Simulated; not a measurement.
Th3Cd

Method: PBEsol, scalar-relativistic; no spin polarisation; PAW, 420 eV, 10×10×10 k-mesh, Gaussian smearing of 0.05 eV. The datasets are the program's generated set soft_2.

```yaml
crystal:
  lattice:
    - [-2.40764, 2.40764, 4.94386]
    - [2.40764, -2.40764, 4.94386]
    - [2.40764, 2.40764, -4.94386]
  atoms:
    - { symbol: Cd, position: [0.00000, 0.00000, 0.00000] }
    - { symbol: Th, position: [0.75000, 0.25000, 0.50000] }
    - { symbol: Th, position: [0.25000, 0.75000, 0.50000] }
    - { symbol: Th, position: [0.50000, 0.50000, 0.00000] }
```

The chain of runs began from a structure of the Materials Project database, expanded in volume; all values here are this work's own. Such entries can be computed or ordered models and not known phases.

Path: Γ–X–P–N–Γ–M–S | S0–Γ | X–R | G–M, with Γ = (0.000, 0.000, 0.000), X = (0.000, 0.000, 0.500), P = (0.250, 0.250, 0.250), N = (0.000, 0.500, 0.000), M = (0.500, 0.500, -0.500), S = (0.309, 0.691, -0.309), S0 = (-0.309, 0.309, 0.309), R = (-0.119, 0.119, 0.500), G = (0.500, 0.500, -0.119) in reciprocal vectors of the calculation's cell.

Problem. Is it a metal or an insulator, and if it has a gap, where are the band edges on this path?

Solution. A metal: bands cross the Fermi level.

Levels between -4 and 3 eV from the Fermi level at the path's named points:
```tsv
point	below E_F (eV)	above E_F (eV)
Γ	-2.80 -2.44 -1.54 -0.81 -0.81	0.35 0.59 0.59 0.65 0.80 1.04 1.51 1.56 1.56 2.03 2.03 2.24 2.24 2.56 2.88
X	-2.00 -1.61 -1.25 -0.72 -0.70	0.40 0.43 0.64 0.72 1.01 1.16 1.43 1.57 1.66 1.68 2.02 2.15 2.24 2.54 2.70 2.72 2.83 2.92 2.99
P	-2.10 -1.84 -1.84 -0.32 -0.32	0.17 0.74 0.86 0.86 1.07 1.42 1.48 1.57 1.65 1.65 1.98 1.98 2.06 2.60 2.76 2.76 2.83 2.83 2.93 3.00
N	-3.77 -2.82 -1.74 -1.51 -1.25 -0.08	0.11 0.33 0.42 0.54 0.92 0.93 1.32 1.40 1.54 1.68 2.01 2.15 2.42 2.46 2.48 2.50 2.58 2.77 2.89
M	-3.04 -2.27 -1.53 -1.47 -1.47 -1.46	0.13 0.56 0.60 0.60 1.01 1.88 1.88 1.93 2.20 2.22 2.22 2.26 2.26 2.75 2.75 2.78 2.79 2.80 2.80 2.93
S and S0	-3.83 -2.33 -2.08 -1.67 -1.21 -1.08 -0.19	0.03 0.72 0.86 1.01 1.29 1.38 1.49 1.71 1.81 2.04 2.05 2.17 2.18 2.54 2.56 2.59 2.73 2.98
R and G	-2.41 -1.46 -1.14 -0.84 -0.40 -0.39	0.12 0.51 1.02 1.30 1.39 1.54 1.55 1.66 1.74 1.99 2.12 2.31 2.33 2.52 2.58 2.73 2.88
```

No spin–orbit coupling, a notable omission for heavy elements.

Run time: the PBEsol single point behind this (4 atoms in its input) took 52 s of wall time on 4 threads (processor not recorded). The program was a development build.
